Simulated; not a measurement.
Input file for the program:

Input:
```yaml
crystal:
  lattice:
    - [1.8438685368, -7.4279809711, 0.0]
    - [1.8438685368, 7.4279809711, 0.0]
    - [0.0, 0.0, 3.669600293]
  atoms:
    - { symbol: Zr, position: [0.8941275563, 0.1058724437, 0.75] }
    - { symbol: Zr, position: [0.1058724437, 0.8941275563, 0.25] }
    - { symbol: Si, position: [0.4484224135, 0.5515775865, 0.25] }
    - { symbol: Si, position: [0.5515775865, 0.4484224135, 0.75] }
    - { symbol: Si, position: [0.2502716974, 0.7497283026, 0.75] }
    - { symbol: Si, position: [0.7497283026, 0.2502716974, 0.25] }
kpoints:
  mp_grid: { grid: [11, 11, 11] }
hamiltonian:
  xc: r2scan
  pseudopotentials: { paw: { folder: ./paw }, kind: paw }
scf:
  occupations: { method: gaussian, width: 0.05 }
relax:
  f_tol: 0.01
  max_steps: 60
  cell: { stress_tol: 0.015 }
output: { eigenvalues: true }
```

Output (shortened):

```
basis.fft_grid_basis auto: the FFT boxes are laid along the combinations [[1, 1, 0], [0, 1, 0], [0, 0, 1]] of the cell's own vectors, 3.688, 7.653 and 3.670 Å …
Pseudopotential: Zr, paw, valence charge 12
Pseudopotential: Si, paw, valence charge 4
Functional definition: r2SCAN
Crystal: 6 atoms, lattice volume = 100.519 Å³
Basis set: ecut = 500 eV, 2565 PW (Γ), FFT grids on a1+a2, a2, a3, exchange–correlation on 108×240×108 points (64 copies of the dense FFT grid, shifted against one another)
Bands: 26, of which v1, the nominal top of the filled ones, is band 20 counted from 1 (19 counted from 0)
Symmetry: 8 space group operations
Space group: Cmcm (ITA 63), of the structure as read, at distance tolerance 4.6e-5 Å
k-points: 216 of 1331
SCF 1 converged in 8 iterations: F = -10950.336497 eV  dr2 = 1.40e-8
relax step   1: F+E_penalty+E_count = -10950.33649702 eV  Δ(F+E_penalty+E_count) = +0.000e0 eV  max|allowed force component| = 2.562e-2 eV/Å  Δτ_max = 0.0000 Å  P = +0.010 GPa  Ω = 100.519 Å³  (8 SCF iters, dr2 threshold 1.00e-7 eV, accepted)
Crystal: 6 atoms, lattice volume = 100.605 Å³
SCF 2 converged in 5 iterations: F = -10950.336162 eV  dr2 = 1.14e-8
relax step   2: F+E_penalty+E_count = -10950.33616249 eV  Δ(F+E_penalty+E_count) = +3.345e-4 eV  max|allowed force component| = 9.971e-3 eV/Å  Δτ_max = 0.0024 Å  P = -0.047 GPa  Ω = 100.605 Å³  energy of the carried Pulay correction = -2.987e-5 eV  (5 SCF …
Crystal: 6 atoms, lattice volume = 100.547 Å³
Basis set: ecut = 500 eV, 2557 PW (Γ), FFT grids on a1+a2, a2, a3, exchange–correlation on 108×240×108 points (64 copies of the dense FFT grid, shifted against one another)
SCF 3 converged in 8 iterations: F = -10950.336742 eV  dr2 = 1.40e-12
relax step   3: F+E_penalty+E_count = -10950.33674213 eV  Δ(F+E_penalty+E_count) = -2.451e-4 eV  max|allowed force component| = 7.606e-3 eV/Å  Δτ_max = 0.0014 Å  P = -0.007 GPa  Ω = 100.547 Å³  energy of the carried Pulay correction = -9.643e-6 eV  (8 SCF iters, accepted)
Crystal: 6 atoms, lattice volume = 100.536 Å³
SCF 4 converged in 5 iterations: F = -10950.336749 eV  dr2 = 6.57e-10
relax step   4: F+E_penalty+E_count = -10950.33674903 eV  Δ(F+E_penalty+E_count) = -6.907e-6 eV  max|allowed force component| = 7.294e-3 eV/Å  Δτ_max = 0.0008 Å  P = +0.002 GPa  Ω = 100.536 Å³  energy of the carried Pulay correction = -5.723e-6 eV  (5 SCF …
Crystal: 6 atoms, lattice volume = 100.536 Å³
SCF 5 converged in 5 iterations: F = -10950.336755 eV  dr2 = 3.97e-12
relax step   5: F+E_penalty+E_count = -10950.33675510 eV  Δ(F+E_penalty+E_count) = -6.068e-6 eV  max|allowed force component| = 7.312e-3 eV/Å  Δτ_max = 0.0000 Å  P = +0.002 GPa  Ω = 100.536 Å³  stress off target by 1.17e-2 GPa  SCF on the basis re-selected at …
SCF converged after 5 iterations
Stability not checked: this state was not tested for a lower state beside it, because too few of the mixer's solves of this state at the end of the SCF gave a …
Free energy (F): -10950.336755 eV
Harris-Foulkes:  -10950.336755 eV  (|F-HF|=0.00e0)
Internal energy: -10950.335373 eV  (E = F + TS)
E sigma→0 (E₀):  -10950.336064 eV
Entropy (-TS):   -0.001382 eV (-0.230 meV/atom)
Fermi energy:    12.679400 eV
--- Per-component energies (eV) ---
  E_band       = -151.251988
  E_kinetic    = 802.603094
  E_local      = -1466.093767  (includes V_loc(G=0)·N_el)
  E_nonlocal   = 236.534499
  E_hartree    = 528.418316
  E_xc         = -513.066598
  E_vxc        = -614.592211  (∫ρ·V_xc dr)
  E_paw        = -8036.190531  (= ΣΔE_a)
  E_vpaw       = -198.717945  (= ΣTr[D̂ρ^β])
  E_aug_tail   = 0.000037  (compensation charges beyond the density's cutoff)
  E_vtau       = 32.177643  (kinetic-family band-sum trace: ∫τ·v_τ [+ j·A + Jᵃ·Aᵃ] dr)
  E_ewald      = -2501.905208
  E_core_change = -0.635216  (= ΣΔE_core)
  E_smearing   = -0.001382  (= −TS)
  E_closure    =  0.000000  (closes the sum)
  Σ components = -10950.336755   (vs F -10950.336755, Δ=0.00e0)
--- Forces (eV/Å), atoms counted from 1 ---
  atom   1  Zr     0.00000000    -0.00731199     0.00000000
  atom   2  Zr     0.00000000     0.00731199     0.00000000
  atom   3  Si     0.00000000    -0.00102743     0.00000000
  atom   4  Si     0.00000000     0.00102743     0.00000000
  atom   5  Si     0.00000000     0.00003891     0.00000000
  atom   6  Si     0.00000000    -0.00003891     0.00000000
  max |Σ_I F_I| component: 4.34e-19 eV/Å
--- Stress (GPa, compression-positive) ---
       -0.005004       0.000000       0.000000
        0.000000       0.011730       0.000000
        0.000000       0.000000      -0.001144
  P = ⅓ Tr σ = 0.0019 GPa (0.019 kbar)
--- Band table (eV; the first three rows and the last of 216) ---
  k-point 0: bands = ["-37.8844", "-37.8724", "-15.4153", "-15.2544", "-15.2502", "-15.2321", "-15.1979", "-15.1618", "-0.1987", "1.5249", "4.4124", "8.9753", "9.3863", "9.5276", "9.6966", "10.0256", "10.0281", "10.1401", "10.2375", "12.6698", "13.9059", …
  k-point 1: bands = ["-37.8832", "-37.8717", "-15.4108", "-15.2552", "-15.2524", "-15.2310", "-15.2094", "-15.1778", "-0.0937", "1.5999", "4.5201", "8.2513", "8.6603", "9.6008", "9.7598", "10.0357", "10.2344", "10.2538", "10.6861", "13.0822", "13.3462", …
  k-point 2: bands = ["-37.8802", "-37.8701", "-15.3987", "-15.2786", "-15.2467", "-15.2304", "-15.2279", "-15.2196", "0.2173", "1.8245", "4.8145", "7.0654", "7.4982", "9.7555", "9.9342", "10.0488", "10.2598", "10.3865", "11.4205", "12.5720", "13.0312", …
  k-point 215: bands = ["-37.8684", "-37.8668", "-15.4046", "-15.4029", "-15.2830", "-15.2707", "-15.2251", "-15.2215", "2.6225", "2.7699", "3.6050", "3.7272", "8.2486", "8.9414", "9.3457", "9.8216", "10.2685", "10.4836", "11.3785", "12.1083", "12.3897", …
--- Relaxed structure (4 steps of the walk, 3 accepted, 1 SCFs on fresh bases) ---
  F+E_penalty+E_count = -10950.33675510 eV   max|allowed force component| = 7.312e-3 eV/Å   (the final SCF, on the basis selected at the relaxed cell)
  cell:  # Å, volume = 100.5356 Å³
    - [1.8451901860784643, -7.43374062805171, 2.280154697594232e-19]
    - [1.8451901860784643, 7.43374062805171, -2.280154697594231e-19]
    - [0.0, -1.126450966814744e-19, 3.6647256510207167]
  atoms:
    - { symbol: Zr, position: [0.8940990906208253, 0.10590090937917473, 0.75] }
    - { symbol: Zr, position: [0.10590090937917473, 0.8940990906208253, 0.25] }
    - { symbol: Si, position: [0.4482715693176095, 0.5517284306823905, 0.25] }
    - { symbol: Si, position: [0.5517284306823905, 0.4482715693176095, 0.75] }
    - { symbol: Si, position: [0.2502200749691315, 0.7497799250308685, 0.75] }
    - { symbol: Si, position: [0.7497799250308685, 0.2502200749691315, 0.25] }
```

Cost: roughly 5 core-minutes on shared cores.

Symmetry was held in the r²SCAN relaxation. No spin polarisation was allowed. Spin–orbit coupling is left out wherever it is not named.

Potentials: the earlier of the program's two PAW sets. The files were generated under PBE; for other functionals the program regenerates the frozen cores, and for LDA and PBEsol the local potential too.

The program is a plane-wave DFT code.
